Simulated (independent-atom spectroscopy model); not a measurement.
Model calculation of the refractive index n = 1 − δ + i β from Henke atomic scattering factors, independent atoms; the tables cover 30 eV to 30 keV.

The intended calculation: Be₂BH₃O₅, density 2.075 g/cm³, photon energy 5414.7 eV.

Q: This was typed. What does the program do?

```yaml
formula: Be2BH3O5
density: 2.075   # g/cm3
photon_energy: 5.4147   # eV
```

A: It refuses the input: photon energy outside the tables. The energy was typed in keV where eV is read. The sound input gives δ = 1.485e-05 and β = 1.063e-07.
